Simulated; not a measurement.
**What a trial cell of ZnPbF4 relaxes into**

Computed with DFT PBE, scalar-relativistic, plane waves, PAW. Cutoff 420 eV, Gaussian smearing, Γ-centred meshes. Cell and atoms relax first on a coarse mesh and then on a converged one. In between, the cell is made exact in the group found at 0.06 Å. The steps can't lower the symmetry of their start. No spin polarisation.

The guess for ZnPbF4 was made by a generator: ordered mixture on the cation sites of fluorite (P4/mmm, No. 123) (occupants of the shared sites, in ratio, Pb: 1, Zn: 1). Lengths were set from tabulated atomic sizes, so they are only a guess.

```xyz
6
Lattice="3.7627 0.0000 0.0000 0.0000 3.7627 0.0000 0.0000 0.0000 5.3212" Properties=species:S:1:pos:R:3 pbc="T T T"
Zn    1.8813    1.8813    2.6606
Pb    0.0000    0.0000    0.0000
F     1.8813    0.0000    1.3303
F     0.0000    1.8813    3.9909
F     1.8813    0.0000    3.9909
F     0.0000    1.8813    1.3303
```

The zero of energy is the elements' standard structures at the same level (F₂ as a molecule); no fitted shifts are applied.

Question: Which structure results?

Answer: The symmetry stays P4/mmm (No. 123). The volume per atom grows by 13.0 %, from 12.6 to 14.2 Å³. The shortest distance goes from 2.30 Å (Pb–F and Zn–F) to 2.29 Å (Zn–F). The energy falls by about 0.24 eV/atom (the start's value is from the coarse mesh). Conventional cell: a = 3.840 Å, c = 5.772 Å. Zn has 8 F at 2.29 Å; Pb has 8 F at 2.52 Å; F has 2 Zn at 2.29 Å, 1 F at 2.49 Å, 2 Pb at 2.52 Å and 4 F at 2.72 Å.

```cif
data_structure
_symmetry_space_group_name_H-M 'P 1'
_symmetry_Int_Tables_number 1
_cell_length_a 3.8403
_cell_length_b 3.8403
_cell_length_c 5.7719
_cell_angle_alpha 90.000
_cell_angle_beta 90.000
_cell_angle_gamma 90.000
_cell_volume 85.12
loop_
_atom_site_label
_atom_site_type_symbol
_atom_site_fract_x
_atom_site_fract_y
_atom_site_fract_z
_atom_site_occupancy
Zn1 Zn 0.50000 0.50000 0.50000 1
Pb1 Pb 0.00000 0.00000 0.00000 1
F1 F 0.50000 0.00000 0.28403 1
F2 F 0.00000 0.50000 0.71597 1
F3 F 0.50000 0.00000 0.71597 1
F4 F 0.00000 0.50000 0.28403 1
```

Question: Give its energy and gap.

Answer:

- Energy over the elements: −2.170 eV/atom
- Gap on the 6×6×4 mesh of the 6-atom cell: 2.88 eV

It lies below the elements, which doesn't yet make it stable against other compounds or structures.

The last run used Gaussian smearing of 0.02 eV. These runs have no spin–orbit coupling, which can matter for Pb. Kohn–Sham gaps at this level usually fall short of measured ones. The missing spin–orbit coupling can work the other way here. A structure relaxed within its symmetry needn't be a true minimum. In all, the 3 runs took 50 s on 1 thread of Arm Neoverse V2, on a shared host.
